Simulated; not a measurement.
Ti$_{2}$FNO:
```
CELL_PARAMETERS angstrom
      2.98029     0.00000     0.00000
     -1.49015     2.58101     0.00000
      0.00000     0.00000    35.00000
ATOMIC_POSITIONS crystal
  O  0.00000 0.00000 0.43465
  Ti 0.33333 0.66667 0.46135
  N  0.66667 0.33333 0.49742
  Ti 0.00000 0.00000 0.52961
  F  0.33333 0.66667 0.56535
```
Free-standing layer in the xy plane with vacuum along z and no interaction between images.

Relaxed with r²SCAN+D4.

**Question.** All from r²SCAN+D4 (plane waves, PAW), unless another level is named. Give the electronic character.

**Answer.** metallic.

**Question.** Next, the work function?

**Answer.** 4.32 from the upper, 6.00 eV from the lower vacuum level.

Space group P3m1 (Janus MXene-type). The layer was typed in or built on a layer type; whether it exists free-standing was not checked. The cell was relaxed with r²SCAN+D4 under the symmetry of its start; its stability against distortions is not shown here. No spin polarisation was allowed. Without spin polarisation and U, an open-shell compound can come out a false metal.

Potentials: the later of the program's two PAW sets.
